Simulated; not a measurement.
Ru (fcc (Cu type), space group No. 225) under volume change, plane-wave PAW PBEsol, scaled uniformly.

```json
[
 {"V (Å³/atom)": "12.173", "E − E(relaxed) (meV/atom)": "138.3", "P (GPa)": "40.28"},
 {"V (Å³/atom)": "12.574", "E − E(relaxed) (meV/atom)": "57.8", "P (GPa)": "24.48"},
 {"V (Å³/atom)": "12.976", "E − E(relaxed) (meV/atom)": "13.6", "P (GPa)": "11.19"},
 {"V (Å³/atom)": "13.377", "E − E(relaxed) (meV/atom)": "0.0", "P (GPa)": "0.00"},
 {"V (Å³/atom)": "13.778", "E − E(relaxed) (meV/atom)": "___", "P (GPa)": "___"},
 {"V (Å³/atom)": "14.180", "E − E(relaxed) (meV/atom)": "45.8", "P (GPa)": "-17.28"},
 {"V (Å³/atom)": "14.581", "E − E(relaxed) (meV/atom)": "___", "P (GPa)": "___"}
]
```

Problem. Some entries are withheld; supply them.

Solution. 
- 13.778, E − E(relaxed) (meV/atom): 12.1
- 13.778, P (GPa): -9.40
- 14.581, E − E(relaxed) (meV/atom): 97.6
- 14.581, P (GPa): -23.88

Problem. What does a third-order Birch–Murnaghan fit give for V₀, B₀ and B′?

Solution. V₀ = 13.38 Å³/atom, B₀ = 341 GPa, B′ = 4.8.

Space group Fm-3m (fcc (Cu type)). The workflow started from an entry of the Crystallography Open Database (COD), which files this formula under 2 space groups. It is not the phase usual at ambient conditions (space group No. 194). The cell was relaxed with PBEsol under the symmetry of its start; whether a distortion lowers the energy is not shown. No spin polarisation was allowed.

Potentials: the later of the program's two PAW sets.
